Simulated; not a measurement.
Input:

Input:
```yaml
crystal:
  lattice:
    - [0.0, 2.4828872381, 2.4828872381]
    - [2.4828872381, 0.0, 2.4828872381]
    - [2.4828872381, 2.4828872381, 0.0]
  atoms:
    - { symbol: Pb, position: [0.0, 0.0, 0.0] }
kpoints:
  mp_grid: { grid: [14, 14, 14] }
hamiltonian:
  xc: r2scan
  dispersion: d4
  pseudopotentials: { kind: paw }
scf:
  occupations: { method: gaussian, width: 0.1 }
relax:
  f_tol: 0.01
  max_steps: 60
  cell: { stress_tol: 0.008 }
output: { eigenvalues: true }
```

Output (shortened):

```
Pseudopotential: Pb, paw, valence charge 14
Functional definition: r2SCAN
Crystal: 1 atoms, lattice volume = 30.613 Å³
Basis set: ecut = 500 eV, 749 PW (Γ), exchange–correlation on 108×108×108 points (64 copies of the dense FFT grid, shifted against one another)
Bands: 11, of which v1, the nominal top of the filled ones, is band 7 counted from 1 (6 counted from 0)
Symmetry: 48 space group operations
Space group: Fm-3m (ITA 225), of the structure as read, at distance tolerance 3.1e-5 Å
k-points: 104 of 2744
SCF iter   1: F=—  HF=-11920.995511 eV  |F-HF|=—  |Δ(HF+E_count)|=         —  Δρ=6.50e-3  dr2=9.19e-3  dr2_τ=6.14e-4  ethr=1.77e-3  ⟨swp⟩=5.8  Hψ=7730  notcnv=0
preconditioner: auto → none
SCF iter   2: F=—  HF=-11920.995156 eV  |F-HF|=—  |Δ(HF+E_count)|=   3.55e-4  Δρ=2.95e-3  dr2=2.09e-3  dr2_τ=5.43e-5  ethr=6.56e-5  ⟨swp⟩=3.0  Hψ=2952  notcnv=0  defer=8
SCF iter   3: F=—  HF=-11920.994824 eV  |F-HF|=—  |Δ(HF+E_count)|=   3.32e-4  Δρ=3.01e-4  dr2=2.82e-5  dr2_τ=1.82e-6  ethr=1.49e-5  ⟨swp⟩=2.0  Hψ=1805  notcnv=0  defer=8
SCF iter   4: F=—  HF=-11920.994881 eV  |F-HF|=—  |Δ(HF+E_count)|=   5.66e-5  Δρ=1.15e-4  dr2=3.41e-6  dr2_τ=1.46e-7  ethr=2.01e-7  ⟨swp⟩=3.0  Hψ=1842  notcnv=0  defer=8
SCF iter   5: F=—  HF=-11920.994884 eV  |F-HF|=—  |Δ(HF+E_count)|=   2.83e-6  Δρ=2.64e-5  dr2=1.36e-7  dr2_τ=6.37e-9  ethr=2.43e-8  ⟨swp⟩=2.2  Hψ=1755  notcnv=0  defer=8
SCF iter   6: F=-11920.994884 eV  HF=-11920.994884 eV  |F-HF|=3.22e-10  |Δ(HF+E_count)|=   7.67e-8  Δρ=3.36e-6  dr2=3.94e-9  dr2_τ=1.20e-10  ethr=7.14e-10  ⟨swp⟩=7.0  Hψ=5565  notcnv=0
SCF 1 converged in 6 iterations: F = -11920.994884 eV  dr2 = 3.94e-9
relax step   1: F+E_penalty+E_count = -11920.99488400 eV  Δ(F+E_penalty+E_count) = +0.000e0 eV  max|allowed force component| = 0.000e0 eV/Å  Δτ_max = 0.0000 Å  P = +0.150 GPa  Ω = 30.613 Å³  (6 SCF iters, dr2 threshold 1.00e-7 eV, accepted)
Crystal: 1 atoms, lattice volume = 30.718 Å³
iter 1 solved again at ethr=1.21e-8 eV; its pass at ethr=3.10e-3 eV (dr2=1.70e-6 eV) is discarded
SCF iter   1: F=—  HF=-11920.994683 eV  |F-HF|=—  |Δ(HF+E_count)|=         —  Δρ=3.87e-5  dr2=5.35e-7  dr2_τ=6.33e-5  ethr=1.21e-8  ⟨swp⟩=3.5  Hψ=10417  notcnv=0
preconditioner: auto → none
SCF iter   2: F=—  HF=-11920.994927 eV  |F-HF|=—  |Δ(HF+E_count)|=   2.44e-4  Δρ=1.90e-5  dr2=7.53e-8  dr2_τ=3.01e-9  ethr=3.82e-9  ⟨swp⟩=2.8  Hψ=1963  notcnv=0
SCF iter   3: F=-11920.994927 eV  HF=-11920.994927 eV  |F-HF|=1.95e-8  |Δ(HF+E_count)|=   4.77e-8  Δρ=7.37e-6  dr2=1.07e-8  dr2_τ=3.96e-10  ethr=4.01e-10  ⟨swp⟩=6.1  Hψ=5659  notcnv=0
SCF 2 converged in 3 iterations: F = -11920.994927 eV  dr2 = 1.07e-8
relax step   2: F+E_penalty+E_count = -11920.99492684 eV  Δ(F+E_penalty+E_count) = -4.284e-5 eV  max|allowed force component| = 0.000e0 eV/Å  Δτ_max = 0.0000 Å  P = -0.010 GPa  Ω = 30.718 Å³  energy of the carried Pulay correction = -3.061e-6 eV  (3 SCF …
Crystal: 1 atoms, lattice volume = 30.711 Å³
iter 1 solved again at ethr=3.37e-11 eV; its pass at ethr=3.10e-3 eV (dr2=4.72e-9 eV) is discarded
SCF iter   1: F=—  HF=-11920.994926 eV  |F-HF|=—  |Δ(HF+E_count)|=         —  Δρ=6.50e-6  dr2=9.68e-9  dr2_τ=2.35e-7  ethr=3.37e-11  ⟨swp⟩=3.8  Hψ=10605  notcnv=0
preconditioner: auto → none
SCF iter   2: F=—  HF=-11920.994927 eV  |F-HF|=—  |Δ(HF+E_count)|=   8.41e-7  Δρ=2.61e-6  dr2=1.47e-9  dr2_τ=1.42e-10  ethr=3.37e-11  ⟨swp⟩=2.1  Hψ=1876  notcnv=0
SCF iter   3: F=—  HF=-11920.994927 eV  |F-HF|=—  |Δ(HF+E_count)|=   4.05e-9  Δρ=1.13e-6  dr2=2.96e-10  dr2_τ=1.18e-11  ethr=1.64e-12  ⟨swp⟩=5.0  Hψ=3935  notcnv=0
SCF iter   4: F=-11920.994927 eV  HF=-11920.994927 eV  |F-HF|=5.46e-12  |Δ(HF+E_count)|=  5.89e-10  Δρ=1.06e-7  dr2=4.55e-12  dr2_τ=4.71e-13  ethr=1.64e-12  ⟨swp⟩=4.7  Hψ=3551  notcnv=0
SCF 3 converged in 4 iterations: F = -11920.994927 eV  dr2 = 4.55e-12
relax step   3: F+E_penalty+E_count = -11920.99492720 eV  Δ(F+E_penalty+E_count) = -3.605e-7 eV  max|allowed force component| = 0.000e0 eV/Å  Δτ_max = 0.0000 Å  P = +0.000 GPa  Ω = 30.711 Å³  energy of the carried Pulay correction = -2.877e-6 eV  (4 SCF …
Crystal: 1 atoms, lattice volume = 30.711 Å³
iter 1 solved again at ethr=1.29e-8 eV; its pass at ethr=3.10e-3 eV (dr2=1.80e-6 eV) is discarded
SCF iter   1: F=—  HF=-11920.994931 eV  |F-HF|=—  |Δ(HF+E_count)|=         —  Δρ=2.80e-6  dr2=1.34e-10  dr2_τ=7.50e-10  ethr=1.29e-8  ⟨swp⟩=3.3  Hψ=11276  notcnv=0
preconditioner: auto → none
SCF iter   2: F=—  HF=-11920.994931 eV  |F-HF|=—  |Δ(HF+E_count)|=   2.30e-8  Δρ=1.42e-6  dr2=3.82e-11  dr2_τ=1.13e-10  ethr=9.60e-13 (applied; sched 1.00e-12)  ⟨swp⟩=2.7  Hψ=1968  notcnv=0
SCF iter   3: F=—  HF=-11920.994931 eV  |F-HF|=—  |Δ(HF+E_count)|=   8.95e-9  Δρ=2.42e-7  dr2=1.21e-11  dr2_τ=1.35e-12  ethr=2.73e-13 (applied; sched 1.00e-12)  ⟨swp⟩=2.0  Hψ=1965  notcnv=0
SCF iter   4: F=—  HF=-11920.994931 eV  |F-HF|=—  |Δ(HF+E_count)|=  9.09e-12  Δρ=1.18e-7  dr2=3.02e-12  dr2_τ=1.56e-13  ethr=8.63e-14 (applied; sched 1.00e-12)  ⟨swp⟩=2.6  Hψ=1943  notcnv=0
SCF iter   5: F=-11920.994931 eV  HF=-11920.994931 eV  |F-HF|=3.64e-12  |Δ(HF+E_count)|=  7.28e-12  Δρ=1.30e-8  dr2=3.36e-14  dr2_τ=6.85e-15  ethr=1.00e-12  ⟨swp⟩=4.2  Hψ=5562  notcnv=0
SCF 4 converged in 5 iterations: F = -11920.994931 eV  dr2 = 3.36e-14
relax step   4: F+E_penalty+E_count = -11920.99493080 eV  Δ(F+E_penalty+E_count) = -3.603e-6 eV  max|allowed force component| = 0.000e0 eV/Å  Δτ_max = 0.0000 Å  P = +0.001 GPa  Ω = 30.711 Å³  stress off target by 5.32e-4 GPa  SCF on the basis re-selected at …
basis re-selected at this cell: Δ(F+E_penalty+E_count) = -3.603e-6 eV, ΔP = +0.000 GPa vs the last step
SCF converged after 5 iterations
Stability not checked: this state was not tested for a lower state beside it, because too few of the mixer's solves of this state at the end of the SCF gave a …
Free energy (F): -11920.994931 eV
Harris-Foulkes:  -11920.994931 eV  (|F-HF|=3.64e-12)
Internal energy: -11920.992622 eV  (E = F + TS)
E sigma→0 (E₀):  -11920.993776 eV
Entropy (-TS):   -0.002309 eV (-2.309 meV/atom)
Fermi energy:    10.754328 eV
--- Per-component energies (eV) ---
  E_band       = -47.863542
  E_kinetic    = 288.456597
  E_local      = -1025.743976  (includes V_loc(G=0)·N_el)
  E_nonlocal   = 350.319791
  E_hartree    = 408.479798
  E_xc         = -208.033262
  E_vxc        = -145.040739  (∫ρ·V_xc dr)
  E_paw        = -10433.780428  (= ΣΔE_a)
  E_vpaw       = -343.564483  (= ΣTr[D̂ρ^β])
  E_aug_tail   = 0.000020  (compensation charges beyond the density's cutoff)
  E_vtau       = 10.749646  (kinetic-family band-sum trace: ∫τ·v_τ [+ j·A + Jᵃ·Aᵃ] dr)
  E_ewald      = -1301.521237
  E_disp       = -0.135427  (pairwise vdW)
  E_core_change = 0.965502  (= ΣΔE_core)
  E_smearing   = -0.002309  (= −TS)
  E_closure    = 0.000000  (closes the sum)
  Σ components = -11920.994931   (vs F -11920.994931, Δ=0.00e0)
  [band-id]    e_kinetic+e_local+e_nonlocal+2·e_hartree+e_vxc+e_vpaw+e_augmentation_tail+e_vtau = -47.863548   (vs E_band -47.863542, Δ=-5.91e-6)
--- Forces (eV/Å), atoms counted from 1 ---
  atom   1  Pb     0.00000000     0.00000000     0.00000000
  max |Σ_I F_I| component: 0.0 eV/Å
--- Stress (GPa, compression-positive) ---
        0.000532       0.000000       0.000000
        0.000000       0.000532       0.000000
        0.000000       0.000000       0.000532
  P = ⅓ Tr σ = 0.0005 GPa (0.005 kbar)
--- Band table (eV; the first three rows and the last of 104) ---
  k-point 0: bands = ["-7.0489", "-7.0489", "-7.0489", "-6.9078", "-6.9078", "-1.4885", "18.3413", "18.3413", "18.3413", "21.0502", "22.8555"]
  k-point 1: bands = ["-7.0491", "-7.0413", "-7.0413", "-6.9083", "-6.9083", "-1.3865", "17.1518", "18.2127", "18.2127", "20.7924", "23.3442"]
  k-point 2: bands = ["-7.0503", "-7.0241", "-7.0241", "-6.9054", "-6.9054", "-1.0803", "14.9325", "17.8859", "17.8859", "20.4941", "24.1587"]
  k-point 103: bands = ["-7.0410", "-7.0403", "-6.9330", "-6.8535", "-6.7325", "3.8336", "8.7748", "9.8250", "11.1455", "21.4924", "22.2983"]
--- Relaxed structure (3 steps of the walk, 3 accepted, 1 SCFs on fresh bases) ---
  F+E_penalty+E_count = -11920.99493080 eV   max|allowed force component| = 0.000e0 eV/Å   (the final SCF, on the basis selected at the relaxed cell)
  cell:  # Å, volume = 30.7113 Å³
    - [0.0, 2.485552244727847, 2.485552244727847]
    - [2.485552244727847, 0.0, 2.485552244727847]
    - [2.485552244727847, 2.485552244727847, 0.0]
  atoms:
    - { symbol: Pb, position: [0.0, 0.0, 0.0] }
```

Cost: about 17 core-seconds (a rough figure) on shared cores.

Symmetry was held in the r²SCAN+D4 relaxation. The pairwise dispersion correction was not fitted to metals. Spin–orbit coupling is left out wherever it is not named.

Potentials: the later of the program's two PAW sets.

The program is a plane-wave DFT code.
